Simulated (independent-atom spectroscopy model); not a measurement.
# Angle-resolved photoemission from 6.9 nm Al on GaN

Simulated: angle-resolved photoelectron peak ratio of a uniform film on a substrate, with effective attenuation lengths from TPP-2M inelastic mean free paths (nominal band gaps) corrected for elastic scattering by the single-scattering albedo, Dirac-Hartree-Slater cross sections, magic-angle geometry in the dipole approximation. Angles are from the surface normal. Film Al (2.46 g/cm³) on GaN (6.15 g/cm³), photon energy 5414.7 eV, peaks Al 1s (film) and Ga 2s (substrate).

Attenuation lengths: 6.97 nm for the film peak in the film, 7.38 nm for the substrate peak in the film and 5.36 nm in the substrate.

The ratio is R = R∞·[1 − exp(−d/(L_f cos θ))]/exp(−d/(L_s cos θ)), with L_f and L_s the first two lengths and R∞ = 1.404 the ratio of the bulk signals, which holds the third.

| emission angle (°) | film/substrate ratio |
| --- | --- |
| 0 | 2.25 |
| 10 | 2.30 |
| 20 | 2.47 |
| 30 | 2.82 |
| 40 | 3.45 |
| 45 | 3.97 |
| 50 | 4.73 |
| 55 | 5.90 |
